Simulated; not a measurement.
## Notes on a calculation: PaTe₂ in the fluorite structure

Method: PBE+U (U_eff = 3 eV on Pa 5f), scalar-relativistic; collinear spin; PAW, 420 eV, 8×8×8 k-mesh, Gaussian smearing of 0.05 eV. The datasets are the program's generated set soft_2.

The structure was built from a prototype; whether the compound forms in it isn't claimed.

The first cell:

```xyz
3
Lattice="0.0000 3.8291 3.8291 3.8291 0.0000 3.8291 3.8291 3.8291 0.0000" Properties=species:S:1:pos:R:3 pbc="T T T"
Pa    0.0000    0.0000    0.0000
Te    1.9146    1.9146    1.9146
Te    5.7437    5.7437    5.7437
```

Moments typed, the run going on from the state of an earlier one (μB, in the order of the atoms): 1.0, 0.0, 0.0.

The first steps of the search for zero pressure:

```tsv
run	level	k-mesh	kind	V (Å³/atom)	P (GPa)	gap on the mesh (eV)	largest moment (μB)
1	PBE+U	8×8×8	fixed cell	37.43	-3.0	0.06	1.04
2	PBE+U	8×8×8	fixed cell	36.68	-2.1	metal	1.03
```

Q: At which volume does PBE+U reach zero pressure?

A: 35.22 Å³/atom, about 5.9 % under the start.

The steps that followed:

```tsv
run	level	k-mesh	kind	V (Å³/atom)	P (GPa)	E − E(final) (meV/atom)	gap on the mesh (eV)	largest moment (μB)
3	PBE+U	8×8×8	fixed cell	35.22	0.0	0.0	metal	1.02
```

Cell and atoms are those of this level's equilibrium.

The final structure (symmetry read at 0.01 Å). It takes space group Fm-3m (No. 225, cubic). Conventional cell: a = 7.504 Å, b = 7.504 Å, c = 7.504 Å, α = 90.00°, β = 90.00°, γ = 90.00°. Pa (site symmetry m-3m) is surrounded by 8 Te at 3.25 Å. Around Te (site symmetry -43m) lie 4 Pa at 3.25 Å. (Neighbours are counted to 15 % beyond the shortest distance.)

```
atom  site  symmetry       x       y       z
  Pa    4a      m-3m  0.0000  0.0000  0.0000
  Te    8c      -43m  0.2500  0.7500  0.7500
```

Of 5 converged starts of the open shells, 3 reached the lowest state found; the highest ended 281 meV/atom above it. Among 2 magnetic starts the lowest energy, to 0.5 meV/atom, came from: ferromagnetic. The next state (no spin polarisation) lies 286.2 meV/atom higher. At the final geometry the gap, band path included, is zero (metallic) and the site spin moments are Pa 1.02 μB. The equation of state gives B0 = 55 GPa and B0′ = 4.1. The runs in the table took roughly 11 core-minutes.

**Why it comes out so.**

Formal charges Pa⁴⁺, Te²⁻ leave Pa⁴⁺ with an open 5f¹ shell. The run still finds no gap: within 0.1 eV of the Fermi level the projected states are 53 % Pa 6d, 20 % Te 5p, 20 % Pa 7s.

Hund's first rule gives Pa⁴⁺ with 1 f electron 1 unpaired spin, a spin moment of 1 μB; the run has 1.02 μB on Pa (atomic spheres) and 1.65 f electrons on orthogonalised orbitals. The moment is close to the ion's, so in this run the shell is localised and nearly fully polarised. Without spin–orbit coupling the orbital moment, which opposes the spin in such a shell (free ion: L = 3 beside 2S = 1), is missing, so this isn't the moment that neutrons would see.

Bader charges against formal ones: Pa +1.84 (+4), Te −0.92 (−2). The cations give up 46 % of the formal charge; Bader charges stay under formal ones because the anions' density reaches into the cations' basins, the more so the higher the formal charge and the softer the anion.

Open d and f shells can converge to several self-consistent states; this is the one that the run reached. No spin–orbit coupling, a notable omission for heavy elements. The order of the orbitals lowers the symmetry, along an axis that is one of several equivalent ones. Site moments are of spin, integrated over atomic spheres. Outside insulating oxides and halides a U of this size tends to overlocalise the f electrons and swell the cell by several per cent or more; the magnetism that it makes in a metal isn't a prediction either. Only parallel moments were tried, so the real magnetic order may be another.
